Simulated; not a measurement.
## BAs in P6₄22

```cif
data_As3B3
_chemical_formula_sum 'B3 As3'
_space_group_name_H-M_alt 'P6422'
_space_group_IT_number 181
_space_group_name_Hall 'P 64 2 (0 0 2)'
_cell_length_a 3.42908
_cell_length_b 3.42908
_cell_length_c 7.40282
_cell_angle_alpha 90.000
_cell_angle_beta 90.000
_cell_angle_gamma 120.000
loop_
_atom_site_label
_atom_site_type_symbol
_atom_site_symmetry_multiplicity
_atom_site_Wyckoff_symbol
_atom_site_fract_x
_atom_site_fract_y
_atom_site_fract_z
_atom_site_occupancy
B1 B 3 c 0.50000 0.00000 0.00000 1
As1 As 3 d 0.50000 0.00000 0.50000 1
```

Problem. How many optical modes are there at Γ, of which symmetry, and which show in IR and Raman spectra?

Solution. Point group 622, 6 atoms in the primitive cell, 18 modes. Γ = 2A2 + 2B1 + 2B2 + 4E1 + 2E2. Acoustic: A2 + E1. IR active: A2 + 3E1. Raman active: 3E1 + 2E2. Silent: 2B1 + 2B2. (Labels as in phonopy's character tables, standard setting.)

Problem. Which tensor components does the point group allow?

Solution. 
```
Quantity                                                                               Result
------------------------  -------------------------------------------------------------------
Point group                                                                               622
Centre of inversion                                                                        no
Chiral (Sohncke) group                                                                    yes
Spontaneous polarisation                                                            forbidden
Dielectric tensor                                       2 independent; non-zero ε11, ε22, ε33
Piezoelectric tensor                                         1 independent; non-zero d14, d25
Elastic tensor            5 independent; non-zero C11, C12, C13, C22, C23, C33, C44, C55, C66
```

(Cartesian frame: a along x, b in the xy plane; Voigt indices.)

Relaxed structure: PBEsol, not spin-polarised, no dispersion term. The cell is a decorated prototype, which may or may not be a known phase. (spglib and pymatgen; tolerance 0.01 Å.)
